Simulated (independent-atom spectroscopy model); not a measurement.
X-ray reflectivity of CeO₂ / GaN

Calculated: specular X-ray reflectivity by Parratt recursion with Névot-Croce roughness and Henke factors; no beam divergence or background; θ is the grazing angle of incidence, not 2θ. Photon energy 17479.3 eV; layers from the top.

```
layer  density (g/cm³)  thickness (nm)  roughness of its top (nm)
 CeO₂             6.65            4.17                       0.63
  GaN             6.15       substrate                       0.15
```

```
θ (°)  log₁₀ R
  0.1    -0.03
 0.15    -0.10
  0.2    -1.24
 0.25    -1.83
  0.3    -2.27
 0.35    -2.64
  0.4    -2.97
 0.45    -3.28
  0.5    -3.55
 0.55    -3.81
  0.6    -4.04
 0.65    -4.27
  0.7    -4.50
 0.75    -4.74
  0.8    -5.00
 0.85    -5.27
  0.9    -5.55
 0.95    -5.83
    1    -6.08
 1.05    -6.30
  1.1    -6.48
 1.15    -6.67
  1.2    -6.88
 1.25    -7.15
  1.3    -7.49
 1.35    -7.94
  1.4    -8.61
```

The reflectivity stays below one half from 0.2° on. Away from its ends the grid shows no minima deeper than 0.02 in log₁₀ R, and log₁₀ R is -8.6 at 1.4°.
